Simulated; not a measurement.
# Profile along the B–P line in hypothetical BP (space group Pnma)

hypothetical BP (space group Pnma)

```
BP
1.0
    6.25656     0.00000     0.00000
    0.00000     3.21459     0.00000
    0.00000     0.00000     5.36167
B P
4 4
Direct
  0.66175   0.75000   0.89851
  0.83825   0.25000   0.39851
  0.33825   0.25000   0.10149
  0.16175   0.75000   0.60149
  0.33875   0.75000   0.89288
  0.16125   0.25000   0.39288
  0.66125   0.25000   0.10712
  0.83875   0.75000   0.60712
```

Fields along a shortest B–P line of a (100) plane (1.96 Å), from B to P, interpolated on the slice's grid (step about 0.3 Å). Method: PBEsol (plane waves to 420 eV, PAW, scalar-relativistic). k mesh 6×10×6. These are valence fields of a PAW run, semicore shells included where kept as valence: close to a nucleus they are smooth pseudo fields. BP was placed on a prototype of this space group and relaxed far from it, to the cell above; in this space group it isn't among the measured cells at hand, so it is a hypothetical phase, unless it forms under other conditions; the measured ambient cells at hand have space group No. 216. BP was relaxed with its symmetry unable to fall.

```tsv
distance from B (Å)	valence electron density (e/Å³)	electron localisation function
0.00	0.24	x
0.10	0.28	x
0.20	0.40	x
0.29	0.59	x
0.39	0.75	x
0.49	0.84	0.57
0.59	0.87	0.78
0.69	0.86	0.90
0.78	0.86	0.94
0.88	0.86	0.94
0.98	0.89	0.94
1.08	0.93	0.94
1.18	0.93	0.94
1.27	0.93	0.94
1.37	0.85	0.79
1.47	0.69	0.51
1.57	0.47	x
1.67	0.25	x
1.76	0.10	x
1.86	0.04	x
1.96	0.03	x
```

x: too close to a nucleus for the ELF to mean much.

Density on the B–P line (1.96 Å) at its midpoint: 0.89 e/Å³. ELF at that point: 0.94. ELF maximum in the middle third of the B–P line: 0.94, on a flat top from about 0.8 to 1.3 Å from B, too flat for this grid to place the maximum more closely.
